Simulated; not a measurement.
**NbNiB2 — Nb-93 nuclear quadrupole resonance**

Cell: a computed structure from the Materials Project (it need not be an observed phase).

Space group Pnma (No. 62); a = 6.0493, b = 3.1289, c = 8.2103 Å.

```csv
site,Wyckoff,site symmetry,x,y,z
Nb,4c,.m.,0.1322,0.2500,0.8673
Ni,4c,.m.,0.9990,0.2500,0.3849
B9,4c,.m.,0.2412,0.2500,0.5769
B13,4c,.m.,0.1709,0.2500,0.1670
```

One atom of each set is listed.

All values are calculated (DFT, PBE, plane waves and PAW, scalar-relativistic, collinear spin, 420 eV cutoff, Γ-centred 6×11×4 k-points, Fermi–Dirac smearing 0.05 eV), not measured. Start moments as typed (μB): 1.5 on each Ni, none on the rest.

Nb-93: I = 9/2, Q = -320.0 mb (year-2017 value). Static lattice, zero field.

Question: The simulated lines lie at 2.02, 2.21, 3.15, 4.23, 4.30 MHz. What are |C_Q|, η and |V_zz| at Nb?

Answer: For I = 9/2 and η = 0 the lines are |C_Q|/24 times 1, 2, 3 and 4; η shifts the lowest up most. At large η the states mix, and weaker lines appear at sums of the main ones; lines under 5 % of the strongest are left out. Here |C_Q| = 26.2 MHz, η = 0.44 and |V_zz| = 3.39 × 10²¹ V/m². The calculation gives V_zz negative; the lines don't show the sign. The site has 9 B at 2.41–2.56 Å, 5 Ni at 2.71–3.01 Å, 4 Nb at 3.12–3.13 Å; also 2 Nb at 3.59 Å.

The run finds no gap above 0.1 eV (a metal, or nearly one), so the gradients can move by 10 % or more with the k-mesh. Without spin–orbit coupling (the program notes it for Nb) the gradients can shift by some per cent, and by up to a factor of two, as the program warns. The start moments die out, and the run ends without spin.

Hardware: 1 thread of Arm Neoverse V1 (aarch64; 28 cores open to the job, memory cap 3.0 GiB, no GPU), a shared host with a load of 0.9 a core. Wall time 5.8 min, CPU time 5.8 min, peak memory 1.5 GiB.
